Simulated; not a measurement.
## AcRhSi (BaPtSb-type structure)

The computed numbers are results of PBEsol, scalar-relativistic (no spin polarisation) in a plane-wave PAW code at 600 eV, Γ-centred 8×8×8 mesh, 0.05 eV Gaussian smearing; PAW files: the program's generated set soft_2.

```cif
data_structure
_symmetry_space_group_name_H-M 'P 1'
_symmetry_Int_Tables_number 1
_cell_length_a 4.1585
_cell_length_b 4.1585
_cell_length_c 4.5386
_cell_angle_alpha 90.000
_cell_angle_beta 90.000
_cell_angle_gamma 120.000
_cell_volume 67.97
loop_
_atom_site_label
_atom_site_type_symbol
_atom_site_fract_x
_atom_site_fract_y
_atom_site_fract_z
_atom_site_occupancy
Ac1 Ac 0.00000 0.00000 0.00000 1
Rh1 Rh 0.66667 0.33333 0.50000 1
Si1 Si 0.33333 0.66667 0.50000 1
```

The start was a prototype's sites filled with these elements, not a measured cell.

Path: Γ–M–K–Γ–A–L–H–A | L–M | H–K, with Γ = (0.000, 0.000, 0.000), M = (0.500, 0.000, 0.000), K = (0.333, 0.333, 0.000), A = (0.000, 0.000, 0.500), L = (0.500, 0.000, 0.500), H = (0.333, 0.333, 0.500) in reciprocal vectors of the calculation's cell.

Is it a metal or an insulator, and if it has a gap, where are the band edges on this path?

A metal: bands cross the Fermi level.

Levels between -4 and 4 eV from the Fermi level at the path's named points:
```tsv
point	below E_F (eV)	above E_F (eV)
Γ	-3.83 -3.83 -3.35 -2.18 -2.18 -0.16	0.69 1.11 1.11 3.15 3.94 3.94
M	-3.19 -2.70 -2.49 -2.35 -2.15	0.15 0.42 1.02 3.03
K	-3.68 -3.49 -3.22 -2.32 -2.03 -1.89 -0.96	0.82 1.15 2.16 3.25 3.57
A	-3.99 -2.37 -2.37 -1.60	2.34 2.54 2.54 2.90 2.90 3.68 3.68 3.80
L	-3.58 -3.13 -2.69 -2.04 -1.99 -1.57 -0.99 -0.43	1.05
H	-2.76 -2.58 -2.52 -1.82 -1.44 -0.83 -0.15	0.98
```

For elements this heavy, spin–orbit coupling would shift levels and gaps; it isn't included here.

Timing: the PBEsol single point behind this (3 atoms in its input) took 28 s of wall time on 4 threads of Arm Neoverse V1, with a peak memory of 0.75 GiB. Launch command: `dft run input.yaml --threads 4 --pin off --max-ram 4096MiB --backend cpu --events-out ev --progress --plain --runs-dir out`. The host was shared with other jobs. The program was a development build.
